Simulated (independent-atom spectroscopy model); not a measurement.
Photoelectron survey of BaSn₅

Material: BaSn₅, density 6.602 g/cm³ (from a DFT-relaxed cell). Simulated survey. Each area is atoms × Dirac-Hartree-Slater cross section × dipole angular factor (unpolarised light) × TPP-2M mean free path, with flat transmission and tabulated elemental binding energies, so there are no chemical shifts. The TPP-2M gap parameter is set to 0, which shortens the paths if the solid is an insulator. Listed are full shells bound by more than 14 eV, with kinetic energy above 150 eV and area above 1 % of the strongest (a doublet is listed only if both partners pass the cuts on binding and kinetic energy, and then whole if its stronger partner passes 1 %); Auger lines and the 2s levels of N, O and F are left out, and shallow levels are bands in real solids.

Conditions: photon energy 1486.7 eV, 54.7° between source and analyser.

```
binding energy (eV)  assignment  relative intensity
               23.9    Sn 4d5/2                14.5
               24.9    Sn 4d3/2                10.1
               83.6       Sn 4p                23.6
               89.9    Ba 4d5/2                 6.1
               92.6    Ba 4d3/2                 4.2
              137.1       Sn 4s                 6.9
              178.6    Ba 4p3/2                 4.6
              192.0    Ba 4p1/2                 2.2
              253.5       Ba 4s                 1.8
              484.9    Sn 3d5/2               100.0
              493.2    Sn 3d3/2                68.7
              714.6    Sn 3p3/2                53.6
              756.5    Sn 3p1/2                25.2
              780.5    Ba 3d5/2                26.9
              795.7    Ba 3d3/2                18.3
              884.7       Sn 3s                15.9
             1063.0    Ba 3p3/2                 8.8
             1137.0    Ba 3p1/2                 3.6
             1293.0       Ba 3s                 1.8
```
